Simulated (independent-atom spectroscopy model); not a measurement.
## X-ray reflectivity of Al / SiO₂

Calculated: specular X-ray reflectivity by Parratt recursion with Névot-Croce roughness and Henke factors; no beam divergence or background; θ is the grazing angle of incidence, not 2θ. Photon energy 8047.8 eV; layers from the top.

| layer | density (g/cm³) | thickness (nm) | roughness of its top (nm) |
| --- | --- | --- | --- |
| Al | 2.41 | 15 | 0.2 |
| SiO₂ | 2.2 | substrate | 0.34 |

(θ (°), log₁₀ R): (0.100, -0.01), (0.150, -0.01), (0.200, -0.03), (0.250, -0.79), (0.300, -1.37), (0.350, -1.83), (0.400, -2.11), (0.450, -2.29), (0.500, -2.47), (0.550, -2.69), (0.600, -2.91), (0.650, -3.07), (0.700, -3.16), (0.750, -3.25), (0.800, -3.37), (0.850, -3.53), (0.900, -3.68), (0.950, -3.76), (1.000, -3.81), (1.050, -3.87), (1.100, -3.97), (1.150, -4.10), (1.200, -4.21), (1.250, -4.26), (1.300, -4.29), (1.350, -4.34), (1.400, -4.43), (1.450, -4.55), (1.500, -4.63), (1.550, -4.66), (1.600, -4.68), (1.650, -4.73), (1.700, -4.82), (1.750, -4.91), (1.800, -4.98), (1.850, -5.00), (1.900, -5.02), (1.950, -5.06), (2.000, -5.15), (2.050, -5.23)

The reflectivity stays below one half from 0.25° on. Away from its ends the grid shows no minima deeper than 0.02 in log₁₀ R, and log₁₀ R is -5.2 at 2.05°.
